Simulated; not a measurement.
A relaxed cell of Co4Ru is given with its symmetry left out. The cell was found from a structure generator's guess, not taken from experiment.

All numbers below come from an electronic-structure code, DFT PBE, scalar-relativistic, plane waves, PAW. Cutoff 420 eV, Γ-centred mesh, Gaussian smearing, collinear spin.

```xyz
10
Lattice="2.5706 0.0000 0.0000 -1.2853 2.2262 0.0000 0.0000 0.0000 20.2180" Properties=species:S:1:pos:R:3 pbc="T T T"
Co    0.0000    1.4841    0.9907
Co    0.0000    1.4841    9.1184
Co    0.0000    1.4841   13.0717
Co    0.0000    1.4841   17.2554
Co    1.2853    0.7421    2.9626
Co    1.2853    0.7421    7.1464
Co    1.2853    0.7421   11.0997
Co    1.2853    0.7421   19.2274
Ru    0.0000    1.4841    5.0545
Ru    1.2853    0.7421   15.1635
```

(1) Find its symmetry and describe it.

(2) Is it a metal?

(3) Which magnetic moments does it keep?

## Answers

(1) P6_3/mmc (No. 194), with Co and Ru ordered on hcp sites. Conventional cell: a = 2.571 Å, c = 20.218 Å. Around Co on its first site lie 12 Co at 2.47–2.57 Å; Co on its second site is surrounded by 9 Co at 2.47–2.57 Å and 3 Ru at 2.56 Å; Ru has 6 Co at 2.56 Å and 6 Ru at 2.57 Å.

(2) Yes, bands cross the Fermi level on the 18×18×2 mesh.

(3) 1.18 μB per atom net, the space between the atoms included; by site: Co 1.7 (×4), 1.4 (×4) μB.

The last run used collinear spin, an 18×18×2 mesh (in the run's order of axes) for its 10-atom cell and Gaussian smearing of 0.10 eV. Another magnetic order may lie lower. A structure relaxed within its symmetry needn't be a true minimum.

Wall-clock times with 10 atoms in the input, where recorded: PBE single point, 9.4 s; PBE cell relaxation (2 runs), 45 s to 5.7 min each. They ran on one thread of Intel Xeon 6975P-C (Granite Rapids). Launch command: `dft run input.yaml --threads 1 --pin off --max-ram 2560MiB --backend cpu --events-out ev --progress --plain --runs-dir out`. The times give a sense of scale, and aren't a controlled comparison. The hosts were shared, so the times are rough. The program was a development build.
